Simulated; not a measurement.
antifluorite-structured Cm2Ge

Computed with an electronic-structure code (plane waves, PAW, 420 eV cutoff): PBE+U (U_eff = 4 eV on Cm 5f), scalar-relativistic, collinear spin, Γ-centred 4×4×4 mesh, 0.05 eV Gaussian smearing. The datasets are the program's generated set soft_2.

```
Cm Ge
1.0
     0.00000    3.54839    3.54839
     3.54839    0.00000    3.54839
     3.54839    3.54839    0.00000
Cm Ge
2 1
Direct
  0.25000 0.25000 0.25000
  0.75000 0.75000 0.75000
  0.00000 0.00000 0.00000
```

The structure was built from a prototype; whether the compound forms in it isn't claimed.

Starting moments: Cm 7.9 μB on each such atom, all parallel.

The open shells were started in several ways at this geometry:
- carried from the relaxation
- from atoms, symmetry kept, no search for lower states
- from atoms, default search
- from atoms, wider search

Q: Do they end in different states?

A: No. All 4 end within 0.5 meV/atom, with a gap of zero (metallic), spin moments Cm 7.14; Ge -0.14 μB and occupations Cm1 up: 1.00 1.00 1.00 1.00 1.00 1.00 1.00; Cm1 down: 0.01 0.01 0.01 0.01 0.01 0.01 0.01; Cm2 up: 1.00 1.00 1.00 1.00 1.00 1.00 1.00; Cm2 down: 0.01 0.01 0.01 0.01 0.01 0.01 0.01.

Scalar-relativistic only: spin–orbit splittings of the heavy atoms' levels are missing. Site moments are of spin, integrated over atomic spheres. The k-mesh is coarse, so small energy differences aren't converged.

Time and hardware: 5 of the runs behind this (inputs of 3 atoms) took 4 to 42 s of wall time each (median 4.9 s), on 2 threads of Arm Neoverse V1. Launch command: `dft run input.yaml --threads 2 --pin off --max-ram 3072MiB --backend cpu --events-out ev --progress --plain --runs-dir out`. The hosts were shared, and the program was a development build.
